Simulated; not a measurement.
PbS (rock salt, Fm-3m), plane-wave PAW PBEsol. The conduction-band minimum lies at T, with 1 equivalent valley. Second derivatives d²E/dk² of the lowest band at one valley (eV·Å²), along Cartesian directions:

```tsv
direction	d²E/dk²
[100]	51.82
[010]	51.82
[001]	106.6
[110]	51.82
[101]	79.19
[011]	79.18
```

### Question
Find the principal effective masses, the density-of-states mass and the conductivity mass.

### Answer
Off-diagonal terms follow from H_xy = H[110] − (H_xx + H_yy)/2, and m*/mₑ = 7.620 eV·Å² over each eigenvalue: 0.071, 0.15, 0.15. One valley's DOS mass (m₁m₂m₃)^(1/3) = 0.12, conductivity mass 3/(Σ 1/mᵢ) = 0.11 mₑ.

### Question
What effective density of states Nc follows at 300 K for parabolic valleys?

### Answer
Nc = 2.509e19 × 1 × (0.12)^(3/2) ≈ 1.0e18 cm⁻³.

The cell was relaxed with PBEsol under the symmetry of its start. Point labels and valley counts follow the cell and symmetry of the run, lower than the named group. Spin–orbit coupling is left out wherever it is not named.

Potentials: the earlier of the program's two PAW sets. The files were generated under PBE; for other functionals the program regenerates the frozen cores, and for LDA and PBEsol the local potential too.

Edges and masses are those of Kohn–Sham bands, whose gap is no quasiparticle gap.
